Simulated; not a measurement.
Starting cell, IrO$_{2}$ (rutile):

```
IrO2
1.0
    4.52926     0.00000     0.00000
    0.00000     4.52926     0.00000
    0.00000     0.00000     3.17980
Ir O
2 4
Direct
  0.00000   0.00000   0.00000
  0.50000   0.50000   0.50000
  0.30843   0.30843   0.00000
  0.80843   0.19157   0.50000
  0.19157   0.80843   0.50000
  0.69157   0.69157   0.00000
```

In each cell atom 1 (Ir, nearest neighbour O at 1.976 Å; its periodic images, 3.2 Å or more away, move with it) moves by s·(0.707, 0.707, 0.000) (along Cartesian [110]), the rest being held.

Level of theory: PBE (plane waves to 420 eV, PAW, scalar-relativistic). k mesh 8×8×12 (Γ-centred), Fermi-Dirac smearing 0.05 eV. E stands for the smeared free energy. Left out: 4 of 11 points, with atoms too close for the PAW data. With partly filled bands, energies and forces of such displacements shift with the k mesh and the smearing. IrO2 is run without spin polarisation and with no Hubbard U. IrO2 was relaxed with its symmetry unable to fall. Spin-orbit coupling is left out, though Ir is heavy. The zero of ΔE is the undisplaced structure.

Successive frames, forces in eV/Å:

```csv
frame,ΔE (meV/cell),F on Ir1,F on Ir2,F on O3,F on O4,F on O5,F on O6
s = -0.118 Å,228,"(2.804, 2.804, 0.000)","(-0.331, -0.331, 0.000)","(-0.525, -0.525, 0.000)","(-0.285, -0.361, 0.000)","(-0.361, -0.285, 0.000)","(-1.300, -1.300, 0.000)"
s = 0.000 Å,0,"(0.000, 0.000, 0.000)","(0.000, 0.000, 0.000)","(-0.002, -0.002, 0.000)","(-0.002, 0.002, 0.000)","(0.002, -0.002, 0.000)","(0.002, 0.002, 0.000)"
s = 0.118 Å,228,"(-2.804, -2.804, 0.000)","(0.331, 0.331, 0.000)","(1.300, 1.300, 0.000)","(0.361, 0.285, 0.000)","(0.285, 0.361, 0.000)","(0.525, 0.525, 0.000)"
```

### Question
What are the energy and the forces in the next frame, s = 0.236 Å?

### Answer
ΔE (meV/cell) = 985.

```json
[
 {"atom": "Ir1", "Fx": "-6.507", "Fy": "-6.507", "Fz": "0.000"},
 {"atom": "Ir2", "Fx": "0.673", "Fy": "0.673", "Fz": "0.000"},
 {"atom": "O3", "Fx": "3.972", "Fy": "3.972", "Fz": "0.000"},
 {"atom": "O4", "Fx": "0.756", "Fy": "0.465", "Fz": "0.000"},
 {"atom": "O5", "Fx": "0.465", "Fy": "0.756", "Fz": "0.000"},
 {"atom": "O6", "Fx": "0.640", "Fy": "0.640", "Fz": "0.000"}
]
```

(A displaced cell: forces are minus the slopes of the energy, force constants its curvatures, and phonons follow from these.)
